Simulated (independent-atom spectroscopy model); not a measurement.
Angle-resolved photoemission from 3.5 nm CaF₂ on SiC

Calculated: angle-resolved photoelectron peak ratio of a uniform film on a substrate, with effective attenuation lengths from TPP-2M inelastic mean free paths (nominal band gaps) corrected for elastic scattering by the single-scattering albedo, Dirac-Hartree-Slater cross sections, magic-angle geometry in the dipole approximation. Angles are from the surface normal. Film CaF₂ (2.82 g/cm³) on SiC (3.21 g/cm³), photon energy 1486.7 eV, peaks F 1s (film) and C 1s (substrate).

Attenuation lengths: 2.19 nm for the film peak in the film, 3.11 nm for the substrate peak in the film and 2.32 nm in the substrate.

The ratio is R = R∞·[1 − exp(−d/(L_f cos θ))]/exp(−d/(L_s cos θ)), with L_f and L_s the first two lengths and R∞ = 3.813 the ratio of the bulk signals, which holds the third.

```
emission angle (°)  film/substrate ratio
                 0                  9.35
                10                  9.57
                20                  10.3
                30                  11.7
                40                  14.5
                45                  16.7
                50                  20.1
                55                  25.4
```
